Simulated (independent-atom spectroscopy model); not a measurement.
**X-ray reflectivity of AlN / Si**

Simulated: specular X-ray reflectivity by Parratt recursion with Névot-Croce roughness and Henke factors; no beam divergence or background; θ is the grazing angle of incidence, not 2θ. Photon energy 8047.8 eV; layers from the top.

```csv
layer,density (g/cm³),thickness (nm),roughness of its top (nm)
AlN,2.8,2.73,0.42
Si,2.33,substrate,0.52
```

```
θ (°)  log₁₀ R
  0.1    -0.01
 0.15    -0.01
  0.2    -0.03
 0.25    -0.81
  0.3    -1.33
 0.35    -1.68
  0.4    -1.95
 0.45    -2.17
  0.5    -2.36
 0.55    -2.53
  0.6    -2.68
 0.65    -2.83
  0.7    -2.97
 0.75    -3.10
  0.8    -3.22
 0.85    -3.35
  0.9    -3.47
 0.95    -3.59
    1    -3.71
 1.05    -3.83
  1.1    -3.94
 1.15    -4.06
  1.2    -4.17
 1.25    -4.29
  1.3    -4.40
 1.35    -4.51
  1.4    -4.61
 1.45    -4.71
  1.5    -4.81
 1.55    -4.90
  1.6    -4.98
 1.65    -5.06
  1.7    -5.13
 1.75    -5.19
  1.8    -5.26
 1.85    -5.32
  1.9    -5.38
 1.95    -5.43
    2    -5.49
 2.05    -5.55
  2.1    -5.61
 2.15    -5.67
  2.2    -5.73
 2.25    -5.80
  2.3    -5.87
 2.35    -5.94
  2.4    -6.01
 2.45    -6.08
  2.5    -6.16
 2.55    -6.24
  2.6    -6.32
 2.65    -6.41
  2.7    -6.49
 2.75    -6.58
  2.8    -6.66
 2.85    -6.75
  2.9    -6.83
 2.95    -6.92
    3    -7.00
 3.05    -7.09
```

The reflectivity stays below one half from 0.25° on. Away from its ends the grid shows no minima deeper than 0.02 in log₁₀ R, and log₁₀ R is -7.1 at 3.05°.
